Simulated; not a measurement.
Zn$_{3}$GaNO$_{3}$ in space group P3m1 (No. 156; Pearson symbol hP8) at seven volumes, r²SCAN in a plane-wave PAW code, shape and atoms relaxed at each. One row is withheld.

```
V (Å³/atom)  P (GPa)
-----------  -------
10.830             ?
11.187         10.08
11.544          4.68
11.901          0.00
12.258         -3.98
12.615         -7.34
12.973        -10.09
```

Q: Fit the shown pressures and predict the withheld one.

A: P = (3/2)B₀(x^(7/2) − x^(5/2))[1 + (3/4)(B′ − 4)(x − 1)] with x = (V₀/V)^(2/3). Least squares on the six rows gives V₀ = 11.900 Å³/atom, B₀ = 142 GPa, B′ = 4.50. At V = 10.830, x = 1.0648 and P = 16.55 GPa. The run itself gave 15.17 GPa. The fit carries on the smooth trend of the larger volumes, but the structure changes shape in this last step: from V = 11.187 to 10.830 Å³/atom, c drops from 9.998 to 9.621 Å while a grows slightly, from 3.215 to 3.225 Å. An equation of state fitted on one side of such a change can't foresee it.

The start of the workflow was typed in or built on a structure type; neither database checked (COD, Materials Project) lists it. Whether it is the stable phase at ambient conditions was not checked. The r²SCAN relaxation kept the symmetry of its start; its stability against distortions is not shown here.

Potentials: the earlier of the program's two PAW sets.
